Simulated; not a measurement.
**How far is this Bi2Sb from the hull?**

All numbers below come from DFT PBE, scalar-relativistic, plane waves, PAW. Settings: cutoff 420 eV, Γ-centred meshes spaced at most about 0.3 Å⁻¹, and about 0.25 Å⁻¹ or finer for metals (2π included), Gaussian smearing. No spin polarisation.

Energies over the elements count from the elements' standard structures at the same level, with no fitted energy shifts.

Temperature and zero-point effects are left out. These runs have no spin–orbit coupling, which can matter for Bi and Sb.

The competitors are the elements and 2 reference phases of this chemical system (from databases or known types: Bi3Sb, BiSb), relaxed at the same level; other known phases may be missing.

The candidate was reached from: random cell.

```cif
data_structure
_symmetry_space_group_name_H-M 'Fm-3m'
_symmetry_Int_Tables_number 225
_cell_length_a 7.5329
_cell_length_b 7.5329
_cell_length_c 7.5329
_cell_angle_alpha 90.000
_cell_angle_beta 90.000
_cell_angle_gamma 90.000
_cell_volume 427.45
loop_
_atom_site_label
_atom_site_type_symbol
_atom_site_symmetry_multiplicity
_atom_site_Wyckoff_symbol
_atom_site_fract_x
_atom_site_fract_y
_atom_site_fract_z
_atom_site_occupancy
Sb1 Sb 4 b 0.50000 0.00000 0.00000 1
Bi1 Bi 8 c 0.25000 0.75000 0.75000 1
```

Question: Where does it stand against these competitors?

Answer: Not stable. Its formation energy is 0.260 eV/atom. The lowest competing mixture at this composition is this:

```tsv
phase	space group	source	share of atoms	ΔE_f (eV/atom)
Bi	-	element	0.3333	0.000
BiSb	R3m (No. 160)	Materials Project	0.6667	-0.008
```

The mixture lies at -0.005 eV/atom, and the candidate lies 0.27 eV/atom above it (0.26 eV/atom from unrounded values). The candidate matches no cell in the subsets of the Crystallography Open Database and the Materials Project at hand. A phase this far over the hull is unlikely to be made. It has the anti-fluorite type.
